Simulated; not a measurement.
TiS2:
```xyz
3
Lattice="3.4148 0.0000 0.0000 -1.7074 2.9573 0.0000 0.0000 0.0000 5.7889" Properties=species:S:1:pos:R:3 pbc="T T T"
Ti     0.0000     0.0000     0.0000
S      0.0000     1.9716     1.4017
S      1.7074     0.9858     4.3872
```

Relaxed with r²SCAN+D4. Independent-particle spectrum: no excitons, no local fields, no scissors shift; 0.1 eV broadening; ε₁ of the summed bands alone.

Task: Tabulate the dielectric function from DFT-r²SCAN+D4 with PAW potentials.

Result: 

```
E (eV)  ε₁ xx  ε₂ xx  ε₁ zz  ε₂ zz
------  -----  -----  -----  -----
0.0     20.34   0.00  10.78   0.00
0.5     24.77   0.31  11.35   0.00
1.0     18.29  11.57  15.03   2.25
1.5     19.16  12.30  12.82   9.24
2.0      6.75  25.16   5.17   7.01
2.5     -1.85   7.86   5.10   4.01
3.0      5.04   4.40   6.59   2.33
3.5      7.62   7.71   9.39   3.21
4.0      4.49  12.38  11.08   8.48
4.5      1.27  11.28   6.00  12.55
5.0     -1.47  10.65   3.16   9.80
5.5     -3.52   6.55  -0.42   8.25
6.0     -1.92   4.25   0.09   4.95
6.5     -2.64   4.07  -0.60   5.11
7.0     -1.89   2.46   0.33   3.97
7.5     -0.37   0.93   0.25   2.09
8.0      0.85   1.65   1.10   2.85
8.5      1.39   1.38   2.04   2.25
9.0      2.44   1.74   2.79   2.71
9.5      2.94   3.47   3.57   5.01
10.0     2.30   4.05   1.10   4.49
10.5     1.29   4.99   0.03   5.66
11.0    -0.05   4.38  -0.29   3.47
11.5     0.34   4.21   1.36   4.36
12.0    -0.53   3.88  -0.99   4.79
```

Task: From ε at 2.1 eV (xx: 1.33 + 25.02i), find n, k, the normal reflectivity and the absorption coefficient.

Result: n = 3.63, k = 3.444, R = 56 %, α = 2kE/ħc = 730000 cm⁻¹.

With all bands, ε∞ without local fields is 20.4 (xx = yy), 10.8 (zz). DFPT, with local fields, gives 19.9 (xx = yy), 7.41 (zz).

Space group P-3m1 (CdI2 type). The cell was relaxed with r²SCAN+D4 under the symmetry of its start; phonons on a q-mesh show no instability. The run is not spin-polarised.

Potentials: the later of the program's two PAW sets.
